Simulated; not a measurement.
RaSe in the PbO-type structure

Method: PBE, scalar-relativistic; no spin polarisation; PAW, 600 eV, 4×4×4 k-mesh, Gaussian smearing of 0.05 eV. The datasets are the program's generated set soft_2.

```
Ra Se
1.0
     6.17942    0.00000    0.00000
     0.00000    6.17942    0.00000
     0.00000    0.00000    5.28161
Ra Se
2 2
Direct
  0.50000 0.00000 0.22315
  0.00000 0.50000 0.77685
  0.00000 0.00000 0.00000
  0.50000 0.50000 0.00000
```

This is a trial structure: the heavier alkaline earths' oxides and chalcogenides take the rock-salt structure.

At this volume the pressure is -1.3 GPa; it isn't quite the equilibrium of this level of theory.

The cell has space group P4/nmm (read at 0.01 Å). In it the stress is -1.22, -1.22, -1.32, 0.00, 0.00, 0.00 GPa, so the shape isn't fully relaxed, and the largest force component 0.005 eV/Å. Each change below starts from this cell, without further relaxation. Stress is in GPa, positive in compression, in the order xx, yy, zz, yz, xz, xy; energies are counted from the cell above.

One atom was moved along a Cartesian axis, and these forces appeared. Which atom, and about how far?
| atom | Fx (eV/Å) | Fy | Fz |
| --- | --- | --- | --- |
| Ra1 | 0.000 | 0.000 | 0.046 |
| Ra2 | 0.000 | 0.000 | 0.056 |
| Se3 | 0.000 | 0.000 | -0.033 |
| Se4 | 0.000 | 0.000 | -0.069 |

Atom 4 (Se) is moved by 0.08 Å along z; the energy changes by 2.8 meV per cell.

What happens when atom 3 (Se) is moved by 0.12 Å along x?

The energy changes by 20.7 meV per cell, and the force on it along the shift is -0.350 eV/Å (−F/u = 2.92 eV/Å²). Stress: -1.08, -1.22, -1.29, 0.00, 0.26, 0.00.
```
atom  Fx (eV/Å)     Fy      Fz
 Ra1      0.222  0.000   0.028
 Ra2      0.041  0.000   0.009
 Se3     -0.350  0.000  -0.037
 Se4      0.087  0.000   0.000
```

What stress follows from an engineering strain of 1 % in zz, atoms carried along?

-1.29, -1.29, -1.43, 0.00, 0.00, 0.00 GPa; the energy changes by 17.3 meV per cell.
| atom | Fx (eV/Å) | Fy | Fz |
| --- | --- | --- | --- |
| Ra1 | 0.000 | 0.000 | -0.050 |
| Ra2 | 0.000 | 0.000 | 0.050 |
| Se3 | 0.000 | 0.000 | 0.000 |
| Se4 | 0.000 | 0.000 | 0.000 |
The change of the stress over the strain gives a clamped-atom stiffness of about 11.2 GPa for this component, a secant value that lies under the elastic constant in tension and over it in compression, by several per cent for each per cent of strain.
In a harmonic crystal the energy would rise by V(½Cε² − σ₀ε), with σ₀ the stress of the unstrained cell, = 17.3 meV, which matches.

What stress follows from an engineering strain of 1 % in xx, atoms carried along?

-1.73, -1.38, -1.37, 0.00, 0.00, 0.00 GPa; the energy changes by 18.6 meV per cell. The gap on the mesh goes from 1.16 eV to 1.14 eV.
| atom | Fx (eV/Å) | Fy | Fz |
| --- | --- | --- | --- |
| Ra1 | 0.000 | 0.000 | -0.048 |
| Ra2 | 0.000 | 0.000 | 0.048 |
| Se3 | 0.000 | 0.000 | 0.042 |
| Se4 | 0.000 | 0.000 | -0.042 |
The change of the stress over the strain gives a clamped-atom stiffness of about 50 GPa for this component, a secant value that lies under the elastic constant in tension and over it in compression, by several per cent for each per cent of strain.
In a harmonic crystal the energy would rise by V(½Cε² − σ₀ε), with σ₀ the stress of the unstrained cell, = 18.6 meV, which matches.

All atoms and the cell are disturbed at random:
```xyz
4
Lattice="6.2442 0.0065 0.0017 0.0065 6.2014 -0.0296 0.0015 -0.0253 5.2676" Properties=species:S:1:pos:R:3 pbc="T T T"
Ra    3.0908    0.1328    1.1752
Ra    0.0819    2.9518    3.9247
Se   -0.2835   -0.0119   -0.0086
Se    3.3630    3.1100    0.1484
```
Give the energy change, the stress and the forces.

315.6 meV per cell; stress -2.02, -1.08, -1.78, -0.51, -0.72, -0.10 GPa. The gap on the mesh goes from 1.16 eV to 1.00 eV.
```
atom  Fx (eV/Å)      Fy      Fz
 Ra1     -0.302  -0.453   0.142
 Ra2     -0.134   0.287   0.326
 Se3      0.952  -0.050  -0.253
 Se4     -0.516   0.217  -0.214
```

All atoms and the cell are disturbed at random:
```xyz
4
Lattice="6.1760 0.0671 0.0323 0.0671 6.1671 -0.0200 0.0276 -0.0171 5.3447" Properties=species:S:1:pos:R:3 pbc="T T T"
Ra    3.1337   -0.0921    1.0703
Ra   -0.1694    3.1192    4.1403
Se    0.2285    0.1378    0.1205
Se    3.0780    3.0521    0.0259
```
Give the energy change, the stress and the forces.

266.2 meV per cell; stress 0.39, -0.91, -0.87, 0.09, -0.14, -0.49 GPa. The gap on the mesh goes from 1.16 eV to 1.14 eV.
```
atom  Fx (eV/Å)      Fy      Fz
 Ra1      0.338   0.339   0.366
 Ra2      0.718  -0.088   0.008
 Se3     -0.904  -0.249  -0.285
 Se4     -0.153  -0.001  -0.089
```

Kohn–Sham gaps of semilocal functionals lie under measured ones, often by a third or more. Spin–orbit coupling, which matters for such heavy elements, is left out.

Timing: 7 timed runs behind this (PBE single point; inputs of 4 atoms) took 18 s to 1.7 min of wall time each (median 33 s), on 2 threads (processor not recorded). The program was a development build.
